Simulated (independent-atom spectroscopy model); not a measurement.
# NbCrP: core-loss edges

Material: NbCrP, density 7.079 g/cm³ (from a DFT-relaxed cell). Simulated for a thin specimen: atoms × partial cross section (first Born approximation, Dirac-Hartree-Slater continuum), single scattering, no white lines or giant resonances. The tabulated P 2p energy lies about 5 eV above that of elemental phosphorus, near the values of phosphates. Listed are K, p, d and f edges from 35 to 3200 eV; where a pair is split by more than 0.35 of the window only the lower edge is given, and overlap of windows is ignored.

Conditions: 200 keV beam, collection semi-angle 10 mrad, window 100 eV.

| edge (eV) | assignment | relative intensity | cross section (b) |
| --- | --- | --- | --- |
| 42 | Cr M2,3 | 100.0 | 59300 |
| 135 | P L2,3 | 98.9 | 58600 |
| 202 | Nb M4,5 | 50.5 | 29900 |
| 361 | Nb M2,3 | 5.4 | 3230 |
| 574 | Cr L2,3 | 6.6 | 3940 |
| 2146 | P K | 0.057 | 33.6 |
| 2371 | Nb L3 | 0.091 | 53.8 |

Question: How do the shares of the listed intensity compare with the atomic fractions?

Answer: Cr: 40.8 % of the intensity, 33.3 % of the atoms; P: 37.8 % of the intensity, 33.3 % of the atoms; Nb: 21.4 % of the intensity, 33.3 % of the atoms. Partial cross sections fall steeply with edge energy.
